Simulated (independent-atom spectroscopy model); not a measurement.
**HIO₃: microprobe k-ratios**

Material: HIO₃, density 4.335 g/cm³ (from a DFT-relaxed cell). k-ratios are calculated against notional pure-element standards by Monte Carlo with 8000 tracks; absorption is included, secondary fluorescence is not, and H to Be give no line. Absorption of lines under 1 keV comes from tables that are poor there, so their k-ratios are uncertain by tens of per cent; lines near an edge of the matrix are ill-defined too.

Beam 10 keV at normal incidence, take-off angle 40°.

```
line  mass share (%)  k-ratio  k / mass fraction  escaping fraction  mean depth (nm)
I Lα            72.1    0.612               0.85               0.97              160
O Kα            27.3    0.291               1.07               0.68              220
```

Run: 0.36 s of CPU time on 1 thread of Intel(R) Xeon(R) Processor @ 2.60GHz (shared host), peak memory 0.87 GiB. The time includes the standards where they had not yet been cached.
